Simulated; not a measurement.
# Convergence test, Na₃Ga

All numbers below come from DFT PBE, scalar-relativistic, plane waves, PAW.

```
Na Ga
1.0
     0.00000    3.82562    3.82562
     3.82562    0.00000    3.82562
     3.82562    3.82562    0.00000
Na Ga
3 1
Cartesian
  1.9128 1.9128 1.9128
  5.7384 5.7384 5.7384
  3.8256 3.8256 3.8256
  0.0000 0.0000 0.0000
```

```
plane-wave cutoff : 420 eV
Γ-centred k-mesh  : 5×5×5
spin treatment    : unpolarised
```

The atoms stay fixed while the smearing width on a coarse mesh is varied. ΔE is the energy extrapolated to zero smearing, less that of the reference run (10×10×10 Γ-centred mesh, Gaussian smearing 0.1 eV). The cell isn't necessarily relaxed at this level. Pressure is positive in compression.

```
rule, width (eV)  ΔE (meV/atom)  ΔF, free energy (meV/atom) P (GPa)
   Gaussian 0.01          -4.20                       -2.82    -0.07
   Gaussian 0.05          -4.55                       -3.90    -0.08
    Gaussian 0.1          -5.15                       -5.96    -0.09
    Gaussian 0.2          -6.85                       -11.1    -0.09
    Gaussian 0.4              ?                           ?        ?
```

(1) Fill in the withheld rows.

Answers

(1) The withheld rows:

```tsv
rule, width (eV)	ΔE (meV/atom)	ΔF, free energy (meV/atom)	P (GPa)
Gaussian 0.4	-7.78	-26.9	-0.06
```

Time and hardware: 5 timed runs behind this (PBE single point; inputs of 4 atoms) took 0.88 to 1.2 s of wall time each (median 1.1 s), on 2 threads (processor not recorded). The program was a development build.
